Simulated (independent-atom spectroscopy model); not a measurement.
# Ion backscattering of Dy₃B₇W

Material: Dy₃B₇W, density 9.399 g/cm³ (from a DFT-relaxed cell). Simulated ion backscattering from a thin film (Rutherford cross sections with L'Ecuyer screening, mean atomic weights, no energy loss or resonances); ideal resolution, and atoms about as light as the ion give no peak.

Conditions: 2 MeV ⁴He ions, scattering angle 120°.

| energy (keV) | assignment | relative intensity | kinematic factor | cross section (b/sr) |
| --- | --- | --- | --- | --- |
| 619 | B | 1.1 | 0.3093 | 0.0486 |
| 1858 | Dy | 100.0 | 0.9288 | 9.89 |
| 1874 | W | 41.8 | 0.9368 | 12.4 |

**Question.** How do the shares of the listed intensity compare with the atomic fractions?

**Answer.** Dy: 69.9 % of the intensity, 27.3 % of the atoms; W: 29.3 % of the intensity, 9.1 % of the atoms; B: 0.8 % of the intensity, 63.6 % of the atoms. The Rutherford cross section grows roughly as Z².
